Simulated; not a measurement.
# Is this KC3 stable against decomposition?

Level of theory: DFT PBE, scalar-relativistic, plane waves, PAW. Settings: cutoff 420 eV, Γ-centred meshes spaced at most about 0.3 Å⁻¹, and about 0.25 Å⁻¹ or finer for metals (2π included), Gaussian smearing. No spin polarisation.

Energies over the elements count from the elements' standard structures at the same level, with no fitted energy shifts.

Temperature and zero-point effects are left out. The k mesh leaves some 4 meV/atom of noise in the energy of each metallic cell. The reference form of C is held partly by dispersion forces, which this level lacks.

The competitors are the elements and 2 reference phases of this chemical system (from databases or known types: KC, KC8), relaxed at the same level; some compounds that the Crystallography Open Database lists (KC10) aren't among them, so the margin is a lower bound.

The candidate was reached from: K between graphite sheets, stage 1, changed on relaxing.

```xyz
8
Lattice="3.7389 -2.1590 0.0000 3.7389 2.1590 0.0000 -2.4207 0.0000 9.4759" Properties=species:S:1:pos:R:3 pbc="T T T"
K     5.0059    0.0000    1.9185
K     0.0512    0.0000    7.5574
C     1.2821   -0.7197    4.7376
C     2.5285    1.4394    4.7380
C     3.7749   -0.7197    4.7383
C     3.7749    0.7197    4.7383
C     1.2821    0.7197    4.7376
C     2.5285   -1.4394    4.7380
```

Task: Into what would it decompose?

Result: Its formation energy is -0.015 eV/atom. The lowest competing mixture at this composition is this:

| phase | space group | source | share of atoms | ΔE_f (eV/atom) |
| --- | --- | --- | --- | --- |
| K | - | element | 0.1562 | -0.0013 |
| KC8 | Fddd (No. 70) | Materials Project | 0.8438 | -0.032 |

The lowest database cell of K (-0.0013) lies slightly below the reference, hence the non-zero entry.

The mixture lies at -0.027 eV/atom, and the candidate lies at least 12 meV/atom above it. The candidate matches no cell in the subsets of the Crystallography Open Database and the Materials Project at hand. Whether it is a true minimum wasn't tested by phonons. It holds C–C nets (shortest 1.44 Å).
